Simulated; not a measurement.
PaGa3 (BiF3-type structure)

Computed with an electronic-structure code (plane waves, PAW, 420 eV cutoff): PBEsol, scalar-relativistic, collinear spin, 8×8×8 k-mesh, Gaussian smearing of 0.05 eV; PAW files: the program's generated set soft_2.

```
Pa Ga
1.0
     0.00000    3.35837    3.35837
     3.35837    0.00000    3.35837
     3.35837    3.35837    0.00000
Pa Ga
1 3
Direct
  0.00000 0.00000 0.00000
  0.50000 0.50000 0.50000
  0.25000 0.25000 0.25000
  0.75000 0.75000 0.75000
```

The cell came from substitution into a structure type; no database entry of this phase was matched, which doesn't show that none exists.

Magnetic state: ferromagnetic, site spin moments Pa 0.24 μB.

Path: Γ–X–U | K–Γ–L–W–X, with Γ = (0.000, 0.000, 0.000), X = (0.500, 0.000, 0.500), U = (0.625, 0.250, 0.625), K = (0.375, 0.375, 0.750), L = (0.500, 0.500, 0.500), W = (0.500, 0.250, 0.750) in reciprocal vectors of the calculation's cell.

Problem. Is it a metal or an insulator, and if it has a gap, where are the band edges on this path?

Solution. A metal: bands cross the Fermi level.

Levels between -4 and 4 eV from the Fermi level at the path's named points:
| point | spin | below E_F (eV) | above E_F (eV) |
| --- | --- | --- | --- |
| Γ | up | -3.97 -3.24 -3.24 -3.24 -1.27 -1.27 -1.27 -0.82 | 0.35 0.35 0.81 0.81 0.81 2.01 2.32 2.32 2.32 |
| Γ | down | -3.90 -3.17 -3.17 -3.17 -1.21 -1.21 -1.21 -0.80 | 0.40 0.40 0.90 0.90 0.90 2.23 2.41 2.41 2.41 |
| X | up | -2.70 -2.70 -0.67 | 0.18 0.37 0.44 0.44 0.50 0.65 0.65 1.18 1.18 1.52 3.73 |
| X | down | -2.66 -2.66 -0.62 | 0.40 0.46 0.56 0.56 0.62 0.74 0.74 1.27 1.27 1.58 3.78 |
| U and K | up | -3.37 -2.93 -0.56 -0.02 | 0.28 0.44 0.51 0.83 0.86 0.89 0.92 1.52 2.61 3.03 |
| U and K | down | -3.32 -2.90 -0.48 | 0.14 0.39 0.60 0.63 0.93 0.95 0.98 1.01 1.58 2.67 3.09 |
| L | up | -3.66 -3.54 -3.54 -0.64 -0.52 -0.52 | 0.29 0.64 0.64 0.70 0.70 0.82 1.60 2.63 2.63 |
| L | down | -3.62 -3.50 -3.50 -0.57 -0.45 -0.45 | 0.49 0.77 0.77 0.78 0.78 0.92 1.73 2.71 2.71 |
| W | up | -1.34 -1.34 | 0.15 0.41 0.44 0.44 0.73 0.79 0.92 1.07 1.07 3.02 3.41 |
| W | down | -1.28 -1.28 | 0.37 0.52 0.56 0.56 0.83 0.86 1.00 1.16 1.16 3.07 3.47 |

For elements this heavy, spin–orbit coupling would shift levels and gaps; it isn't included here. Site moments are of spin, integrated over atomic spheres.

Time and hardware: the run behind this (4 atoms in its input, 2 SCF iterations) took 28 s of wall time on 4 threads (processor not recorded). The program was a development build.
